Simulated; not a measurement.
## Structure search for MgCd₂Se

Level of theory: DFT PBE, scalar-relativistic, plane waves, PAW. All cells share a 420 eV cutoff and Γ-centred k meshes spaced at most about 0.3 Å⁻¹ (about 0.25 or finer for metals, 2π included). No spin polarisation.

Formation energies are uncorrected and refer to the elements' standard structures at the same level.

All energies are static (0 K, no zero-point motion). Larger cells and other orderings weren't all tried, so the list isn't exhaustive. The reference form of Se is held partly by dispersion forces, which this level lacks.

Invented guesses were relaxed alike, and ends that match in structure were merged. ΔE counts from the first row. Coordination counts Cd or Mg atoms around Se (for each partner element, those within 1.25 times its shortest distance or 1.15 times the sum of covalent radii, where it is the nearest in units of that sum or under 1.3; a plus sign parts groups by distance over the sum of covalent radii). The ends were matched against large subsets of the Crystallography Open Database and the Materials Project, so a missing match doesn't prove that a structure is unreported.

```csv
#,reached from,type and space group,atoms,Å³/atom,coordination,ΔE (meV/atom),gap on mesh (eV),in databases
1,a cell proposed by chemical analogy,P4/nmm (No. 129),8,23.3,Se 6,0,0.00,no match
2,random cell,I4/mmm (No. 139),4,24.4,Se 6,70,0.00,no match
3,CuAgTe2 type (Pmm2),Pmm2 (No. 25),4,25.1,Se 4+2+2,147,0.00,no match
```

The lowest: Space group P4/nmm (No. 129), tetragonal, a = 3.928 Å, c = 12.098 Å. Mg is surrounded by 5 Se at 2.78–2.82 Å; around Cd on its first site lie 1 Se at 2.78 Å and 5 Cd at 2.92–2.97 Å; Cd on its second site is surrounded by 5 Cd at 2.92–2.97 Å; Se is surrounded by 1 Cd at 2.78 Å and 5 Mg at 2.78–2.82 Å. Its energy over the elements is −0.46 eV/atom. Whether it is stable depends on the other phases of the system, which aren't compared here. An observed structure of this formula, if there is one, may be missing.

```cif
data_structure
_symmetry_space_group_name_H-M 'P 1'
_symmetry_Int_Tables_number 1
_cell_length_a 3.9280
_cell_length_b 3.9280
_cell_length_c 12.0975
_cell_angle_alpha 90.000
_cell_angle_beta 90.000
_cell_angle_gamma 90.000
_cell_volume 186.66
loop_
_atom_site_label
_atom_site_type_symbol
_atom_site_fract_x
_atom_site_fract_y
_atom_site_fract_z
_atom_site_occupancy
Mg1 Mg 0.00000 0.50000 0.87657 1
Mg2 Mg 0.50000 0.00000 0.12344 1
Cd1 Cd 0.00000 0.50000 0.33975 1
Cd2 Cd 0.50000 0.00000 0.66025 1
Cd3 Cd 0.50000 0.00000 0.41489 1
Cd4 Cd 0.00000 0.50000 0.58511 1
Se1 Se 0.00000 0.50000 0.10992 1
Se2 Se 0.50000 0.00000 0.89008 1
```

The second: Space group I4/mmm (No. 139), tetragonal, a = 3.938 Å, c = 12.580 Å. Mg is surrounded by 4 Se at 2.78 Å; Cd is surrounded by 4 Cd at 2.84 Å and 1 Se at 2.86 Å; around Se lie 4 Mg at 2.78 Å and 2 Cd at 2.86 Å. Counting Cd or Mg atoms around Se, the first and the second both have Se 6. Cells relaxed within their symmetry can be saddle points. Some structure types and database cells were kept out of the candidates from the start, so a known form may be missing.
